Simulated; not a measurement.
Input file for the program:

Input:
```yaml
crystal:
  lattice:
    - [4.1720259676, 0.0, 0.0]
    - [0.0, 4.1720259676, 0.0]
    - [0.0, 0.0, 4.1720259676]
  atoms:
    - { symbol: Ga, position: [0.0, 0.0, 0.0] }
    - { symbol: Pt, position: [0.0, 0.5, 0.5] }
    - { symbol: Pt, position: [0.5, 0.0, 0.5] }
    - { symbol: Pt, position: [0.5, 0.5, 0.0] }
    - { symbol: N, position: [0.5, 0.5, 0.5] }
kpoints:
  mp_grid: { grid: [10, 10, 10] }
hamiltonian:
  xc: r2scan
  pseudopotentials: { paw: { folder: ./paw }, kind: paw }
scf:
  occupations: { method: gaussian, width: 0.05 }
relax:
  f_tol: 0.002
  max_steps: 60
  cell: { stress_tol: 0.015 }
output: { eigenvalues: true }
```

Output (shortened):

```
Pseudopotential: Ga, paw, valence charge 13
Pseudopotential: Pt, paw, valence charge 18
Pseudopotential: N, paw, valence charge 5
Functional definition: r2SCAN
Crystal: 5 atoms, lattice volume = 72.617 Å³
Basis set: ecut = 500 eV, 1839 PW (Γ), exchange–correlation on 128×128×128 points (64 copies of the dense FFT grid, shifted against one another)
Bands: 44, of which v1, the nominal top of the filled ones, is band 36 counted from 1 (35 counted from 0)
Symmetry: 48 space group operations
Space group: Pm-3m (ITA 221), of the structure as read, at distance tolerance 4.2e-5 Å
k-points: 56 of 1000
SCF iter   1: F=—  HF=-41788.921473 eV  |F-HF|=—  |Δ(HF+E_count)|=         —  Δρ=8.62e-2  dr2=7.59e0  dr2_τ=3.47e-1  ethr=3.10e-3  ⟨swp⟩=5.8  Hψ=8205  notcnv=0  defer=38
preconditioner: auto → Kerker (q_TF=auto, 2.724 Å⁻¹)
SCF iter   2: F=—  HF=-41787.532979 eV  |F-HF|=—  |Δ(HF+E_count)|=    1.39e0  Δρ=3.75e-2  dr2=1.05e0  dr2_τ=1.33e-1  ethr=3.10e-3  ⟨swp⟩=2.0  Hψ=4536  notcnv=0  defer=117
SCF iter   3: F=—  HF=-41787.483460 eV  |F-HF|=—  |Δ(HF+E_count)|=   4.95e-2  Δρ=1.82e-2  dr2=2.55e-1  dr2_τ=1.02e-2  ethr=1.46e-3  ⟨swp⟩=2.0  Hψ=4005  notcnv=0  defer=118
SCF iter   4: F=—  HF=-41787.450661 eV  |F-HF|=—  |Δ(HF+E_count)|=   3.28e-2  Δρ=4.96e-3  dr2=1.93e-2  dr2_τ=1.34e-3  ethr=3.54e-4  ⟨swp⟩=2.1  Hψ=4145  notcnv=0  defer=116
SCF iter   5: F=—  HF=-41787.452708 eV  |F-HF|=—  |Δ(HF+E_count)|=   2.05e-3  Δρ=2.13e-3  dr2=4.23e-3  dr2_τ=2.79e-4  ethr=2.68e-5  ⟨swp⟩=2.0  Hψ=4317  notcnv=0  defer=115
SCF iter   6: F=—  HF=-41787.454100 eV  |F-HF|=—  |Δ(HF+E_count)|=   1.39e-3  Δρ=1.17e-3  dr2=1.01e-3  dr2_τ=1.79e-4  ethr=5.87e-6  ⟨swp⟩=2.0  Hψ=3607  notcnv=0  defer=115
SCF iter   7: F=—  HF=-41787.454365 eV  |F-HF|=—  |Δ(HF+E_count)|=   2.66e-4  Δρ=3.41e-4  dr2=8.62e-5  dr2_τ=3.42e-6  ethr=1.40e-6  ⟨swp⟩=2.0  Hψ=3634  notcnv=0  defer=115
SCF iter   8: F=—  HF=-41787.454481 eV  |F-HF|=—  |Δ(HF+E_count)|=   1.15e-4  Δρ=1.68e-4  dr2=2.65e-5  dr2_τ=1.64e-6  ethr=1.20e-7  ⟨swp⟩=2.0  Hψ=3648  notcnv=0  defer=115
SCF iter  11: F=-41787.454488 eV  HF=-41787.454488 eV  |F-HF|=2.35e-9  |Δ(HF+E_count)|=   1.34e-7  Δρ=2.41e-6  dr2=3.68e-9  dr2_τ=2.40e-10  ethr=1.39e-10  ⟨swp⟩=9.6  Hψ=9722  notcnv=0
the search or the solves at the SCF's close seem to have found levels that the self-consistency loop had missed (the run counts 3) …
SCF 1 converged in 11 iterations: F = -41787.454488 eV  dr2 = 3.68e-9
relax step   1: F+E_penalty+E_count = -41787.45448841 eV  Δ(F+E_penalty+E_count) = +0.000e0 eV  max|allowed force component| = 0.0 eV/Å  Δτ_max = 0.0000 Å  P = -0.090 GPa  Ω = 72.617 Å³  (11 SCF iters, dr2 threshold 1.00e-7 eV, accepted)
Crystal: 5 atoms, lattice volume = 72.568 Å³
iter 1 solved again at ethr=1.15e-8 eV; its pass at ethr=3.10e-3 eV (dr2=8.31e-6 eV) is discarded
SCF iter   1: F=—  HF=-41787.454468 eV  |F-HF|=—  |Δ(HF+E_count)|=         —  Δρ=9.09e-5  dr2=8.87e-6  dr2_τ=4.12e-5  ethr=1.15e-8  ⟨swp⟩=2.0  Hψ=9897  notcnv=0
preconditioner: auto → Kerker (q_TF=auto, 2.725 Å⁻¹)
SCF iter   2: F=—  HF=-41787.454519 eV  |F-HF|=—  |Δ(HF+E_count)|=   5.15e-5  Δρ=4.46e-5  dr2=8.74e-7  dr2_τ=4.93e-7  ethr=1.15e-8  ⟨swp⟩=2.0  Hψ=4290  notcnv=0
SCF iter   3: F=—  HF=-41787.454519 eV  |F-HF|=—  |Δ(HF+E_count)|=   3.22e-8  Δρ=2.24e-5  dr2=2.38e-7  dr2_τ=2.32e-8  ethr=1.21e-9  ⟨swp⟩=2.0  Hψ=3175  notcnv=0
SCF iter   4: F=—  HF=-41787.454519 eV  |F-HF|=—  |Δ(HF+E_count)|=   8.97e-9  Δρ=6.68e-6  dr2=4.58e-8  dr2_τ=4.05e-9  ethr=3.31e-10  ⟨swp⟩=2.4  Hψ=4164  notcnv=0
SCF iter   5: F=-41787.454519 eV  HF=-41787.454519 eV  |F-HF|=1.69e-8  |Δ(HF+E_count)|=   2.18e-9  Δρ=3.26e-6  dr2=2.03e-8  dr2_τ=5.31e-10  ethr=2.83e-11  ⟨swp⟩=4.0  Hψ=7675  notcnv=0
SCF 2 converged in 5 iterations: F = -41787.454519 eV  dr2 = 2.03e-8
relax step   2: F+E_penalty+E_count = -41787.45451947 eV  Δ(F+E_penalty+E_count) = -3.106e-5 eV  max|allowed force component| = 0.0 eV/Å  Δτ_max = 0.0000 Å  P = +0.044 GPa  Ω = 72.568 Å³  energy of the carried Pulay correction = +2.403e-5 eV  (5 SCF iters, …
Crystal: 5 atoms, lattice volume = 72.585 Å³
iter 1 solved again at ethr=9.90e-10 eV; its pass at ethr=3.10e-3 eV (dr2=7.13e-7 eV) is discarded
SCF iter   1: F=—  HF=-41787.454508 eV  |F-HF|=—  |Δ(HF+E_count)|=         —  Δρ=2.79e-5  dr2=7.72e-7  dr2_τ=4.51e-6  ethr=9.90e-10  ⟨swp⟩=2.0  Hψ=9897  notcnv=0
preconditioner: auto → Kerker (q_TF=auto, 2.725 Å⁻¹)
SCF iter   2: F=—  HF=-41787.454514 eV  |F-HF|=—  |Δ(HF+E_count)|=   5.65e-6  Δρ=1.43e-5  dr2=9.78e-8  dr2_τ=4.89e-8  ethr=9.90e-10  ⟨swp⟩=2.0  Hψ=4301  notcnv=0
SCF iter   3: F=—  HF=-41787.454514 eV  |F-HF|=—  |Δ(HF+E_count)|=   3.62e-9  Δρ=6.86e-6  dr2=1.84e-8  dr2_τ=2.32e-9  ethr=1.36e-10  ⟨swp⟩=2.3  Hψ=3362  notcnv=0
SCF iter   4: F=-41787.454514 eV  HF=-41787.454514 eV  |F-HF|=1.11e-9  |Δ(HF+E_count)|=  1.89e-10  Δρ=1.56e-6  dr2=2.07e-9  dr2_τ=2.22e-10  ethr=6.82e-12  ⟨swp⟩=4.0  Hψ=8591  notcnv=0
SCF 3 converged in 4 iterations: F = -41787.454514 eV  dr2 = 2.07e-9
relax step   3: F+E_penalty+E_count = -41787.45451380 eV  Δ(F+E_penalty+E_count) = +5.674e-6 eV  max|allowed force component| = 0.0 eV/Å  Δτ_max = 0.0000 Å  P =  0.000 GPa  Ω = 72.585 Å³  energy of the carried Pulay correction = +1.612e-5 eV  (4 SCF iters, …
Crystal: 5 atoms, lattice volume = 72.585 Å³
iter 1 solved again at ethr=6.45e-8 eV; its pass at ethr=3.10e-3 eV (dr2=4.65e-5 eV) is discarded
SCF iter   1: F=—  HF=-41787.454485 eV  |F-HF|=—  |Δ(HF+E_count)|=         —  Δρ=2.66e-6  dr2=2.80e-9  dr2_τ=3.55e-9  ethr=6.45e-8  ⟨swp⟩=3.4  Hψ=15176  notcnv=0
preconditioner: auto → Kerker (q_TF=auto, 2.725 Å⁻¹)
SCF iter   2: F=—  HF=-41787.454487 eV  |F-HF|=—  |Δ(HF+E_count)|=   1.65e-6  Δρ=1.71e-6  dr2=1.83e-9  dr2_τ=1.93e-10  ethr=3.89e-12  ⟨swp⟩=3.0  Hψ=6134  notcnv=0
SCF iter   3: F=—  HF=-41787.454487 eV  |F-HF|=—  |Δ(HF+E_count)|=  1.46e-11  Δρ=6.80e-7  dr2=3.36e-10  dr2_τ=6.48e-11  ethr=2.54e-12  ⟨swp⟩=2.0  Hψ=2954  notcnv=0
SCF iter   4: F=—  HF=-41787.454487 eV  |F-HF|=—  |Δ(HF+E_count)|=    0.00e0  Δρ=1.97e-7  dr2=3.71e-11  dr2_τ=1.15e-11  ethr=1.00e-12  ⟨swp⟩=2.0  Hψ=3087  notcnv=0
SCF iter   5: F=—  HF=-41787.454487 eV  |F-HF|=—  |Δ(HF+E_count)|=  1.46e-11  Δρ=8.45e-8  dr2=6.02e-12  dr2_τ=3.07e-12  ethr=1.00e-12  ⟨swp⟩=1.0  Hψ=2464  notcnv=0
SCF iter   6: F=-41787.454487 eV  HF=-41787.454487 eV  |F-HF|=4.37e-11  |Δ(HF+E_count)|=  7.28e-12  Δρ=3.30e-8  dr2=5.64e-13  dr2_τ=1.77e-13  ethr=1.00e-12  ⟨swp⟩=4.9  Hψ=9185  notcnv=0
SCF 4 converged in 6 iterations: F = -41787.454487 eV  dr2 = 5.64e-13
relax step   4: F+E_penalty+E_count = -41787.45448684 eV  Δ(F+E_penalty+E_count) = +2.696e-5 eV  max|allowed force component| = 0.0 eV/Å  Δτ_max = 0.0000 Å  P =  0.000 GPa  Ω = 72.585 Å³  stress off target by 2.08e-4 GPa  SCF on the basis re-selected at this …
basis re-selected at this cell: Δ(F+E_penalty+E_count) = +2.696e-5 eV, ΔP =  0.000 GPa vs the last step
the relaxation is at rest under the 48 symmetry operations that the run kept from its start: a minimum is not shown …
SCF converged after 6 iterations
Stability not checked: this state was not tested for a lower state beside it, because too few of the mixer's solves of this state at the end of the SCF gave a …
Free energy (F): -41787.454487 eV
Harris-Foulkes:  -41787.454487 eV  (|F-HF|=4.37e-11)
Internal energy: -41787.450169 eV  (E = F + TS)
E sigma→0 (E₀):  -41787.452328 eV
Entropy (-TS):   -0.004318 eV (-0.864 meV/atom)
Fermi energy:    18.137571 eV
--- Per-component energies (eV) ---
  E_band       = -618.961595
  E_kinetic    = 2037.420572
  E_local      = -6385.844814  (includes V_loc(G=0)·N_el)
  E_nonlocal   = 563.080660
  E_hartree    = 2786.154883
  E_xc         = -774.441296
  E_vxc        = -1036.535942  (∫ρ·V_xc dr)
  E_paw        = -30666.810257  (= ΣΔE_a)
  E_vpaw       = -1436.412417  (= ΣTr[D̂ρ^β])
  E_aug_tail   = 0.002218  (compensation charges beyond the density's cutoff)
  E_vtau       = 67.018362  (kinetic-family band-sum trace: ∫τ·v_τ [+ j·A + Jᵃ·Aᵃ] dr)
  E_ewald      = -9345.634655
  E_core_change = -1.377481  (= ΣΔE_core)
  E_smearing   = -0.004318  (= −TS)
  E_closure    =  0.000000  (closes the sum)
  Σ components = -41787.454487   (vs F -41787.454487, Δ=0.00e0)
  [band-id]    e_kinetic+e_local+e_nonlocal+2·e_hartree+e_vxc+e_vpaw+e_augmentation_tail+e_vtau = -618.961594   (vs E_band -618.961595, Δ=1.25e-6)
--- Forces (eV/Å), atoms counted from 1 ---
  atom   1  Ga     0.00000000     0.00000000     0.00000000
  atom   2  Pt     0.00000000     0.00000000     0.00000000
  atom   3  Pt     0.00000000     0.00000000     0.00000000
  atom   4  Pt     0.00000000     0.00000000     0.00000000
  atom   5  N      0.00000000     0.00000000     0.00000000
  max |Σ_I F_I| component: 0.0 eV/Å
--- Stress (GPa, compression-positive) ---
       -0.000208       0.000000       0.000000
        0.000000      -0.000208       0.000000
        0.000000       0.000000      -0.000208
  P = ⅓ Tr σ = -0.0002 GPa (-0.002 kbar)
--- Band table (eV; the first three rows and the last of 56) ---
  k-point 0: bands = ["-82.4821", "-82.4666", "-82.4666", "-36.4534", "-36.4534", "-36.4534", "-35.9066", "-35.9066", "-35.9066", "-35.8970", "-35.8970", "-35.8970", "-0.9332", "2.1997", "2.1997", "2.2046", "2.2046", "2.2046", "8.3500", "12.4388", "12.4388", …
  k-point 1: bands = ["-82.4818", "-82.4670", "-82.4666", "-36.4527", "-36.4527", "-36.4522", "-35.9082", "-35.9067", "-35.9067", "-35.8976", "-35.8976", "-35.8972", "-0.8788", "2.2006", "2.2019", "2.2048", "2.2054", "2.2054", "8.4337", "12.1827", "12.2337", …
  k-point 2: bands = ["-82.4808", "-82.4679", "-82.4666", "-36.4508", "-36.4508", "-36.4493", "-35.9124", "-35.9072", "-35.9072", "-35.8990", "-35.8990", "-35.8975", "-0.7304", "2.2031", "2.2054", "2.2074", "2.2074", "2.2079", "8.6655", "11.2055", "11.9627", …
  k-point 55: bands = ["-82.4718", "-82.4718", "-82.4718", "-36.6115", "-36.3548", "-36.3548", "-35.9841", "-35.9841", "-35.9841", "-35.8365", "-35.8365", "-35.8365", "1.1355", "2.1920", "2.1920", "2.1920", "2.2329", "2.2329", "8.3106", "8.3106", "8.3106", …
--- Relaxed structure (3 steps of the walk, 3 accepted, 1 SCFs on fresh bases) ---
  F+E_penalty+E_count = -41787.45448684 eV   max|allowed force component| = 0.0 eV/Å   (the final SCF, on the basis selected at the relaxed cell)
  cell:  # Å, volume = 72.5846 Å³
    - [4.171396522221619, 0.0, 0.0]
    - [0.0, 4.171396522221619, 0.0]
    - [0.0, 0.0, 4.171396522221619]
  atoms:
    - { symbol: Ga, position: [0.0, 7.872178662529958e-48, 6.997491922026797e-49] }
    - { symbol: Pt, position: [0.0, 0.49999999999999994, 0.49999999999999994] }
    - { symbol: Pt, position: [0.49999999999999994, 0.0, 0.49999999999999994] }
    - { symbol: Pt, position: [0.49999999999999994, 0.49999999999999994, 0.0] }
    - { symbol: N, position: [0.49999999999999994, 0.49999999999999994, 0.49999999999999994] }
```

Cost: about 120 core-seconds (a rough figure) on shared cores.

The start of the workflow was typed in or built on a structure type; neither database checked (COD, Materials Project) lists it. Whether it is the stable phase at ambient conditions was not checked. The cell was relaxed with r²SCAN under the symmetry of its start; whether a distortion lowers the energy is not shown. The run is not spin-polarised. Its formation energy is positive at this level, so the cell may be metastable or incomplete. Scalar-relativistic: spin–orbit coupling is off unless named, which matters more the heavier the elements.

Potentials: the earlier of the program's two PAW sets. The files were generated under PBE; for other functionals the program regenerates the frozen cores, and for LDA and PBEsol the local potential too.

The program is a plane-wave DFT code.
